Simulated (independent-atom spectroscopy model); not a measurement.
# X-ray reflectivity of AlAs / Si

Simulated: specular X-ray reflectivity by Parratt recursion with Névot-Croce roughness and Henke factors; no beam divergence or background; θ is the grazing angle of incidence, not 2θ. Photon energy 10000 eV; layers from the top.

```
layer  density (g/cm³)  thickness (nm)  roughness of its top (nm)
 AlAs             3.57            3.22                       0.34
   Si             2.33       substrate                       0.84
```

(θ (°), log₁₀ R): (0.100, -0.01), (0.150, -0.02), (0.200, -0.74), (0.250, -1.31), (0.300, -1.66), (0.350, -1.93), (0.400, -2.16), (0.450, -2.36), (0.500, -2.55), (0.550, -2.73), (0.600, -2.91), (0.650, -3.08), (0.700, -3.25), (0.750, -3.42), (0.800, -3.58), (0.850, -3.74), (0.900, -3.89), (0.950, -4.02), (1.000, -4.15), (1.050, -4.26), (1.100, -4.36), (1.150, -4.45), (1.200, -4.53), (1.250, -4.60), (1.300, -4.68), (1.350, -4.75), (1.400, -4.82), (1.450, -4.90), (1.500, -4.98), (1.550, -5.05), (1.600, -5.13), (1.650, -5.22), (1.700, -5.30), (1.750, -5.38), (1.800, -5.46), (1.850, -5.54), (1.900, -5.62), (1.950, -5.70), (2.000, -5.77), (2.050, -5.85), (2.100, -5.92), (2.150, -6.00), (2.200, -6.07), (2.250, -6.14), (2.300, -6.22), (2.350, -6.29), (2.400, -6.36), (2.450, -6.44), (2.500, -6.51), (2.550, -6.59), (2.600, -6.66), (2.650, -6.73), (2.700, -6.81), (2.750, -6.88), (2.800, -6.96), (2.850, -7.03), (2.900, -7.11), (2.950, -7.19), (3.000, -7.26), (3.050, -7.34)

The reflectivity stays below one half from 0.2° on. Away from its ends the grid shows no minima deeper than 0.02 in log₁₀ R, and log₁₀ R is -7.3 at 3.05°.
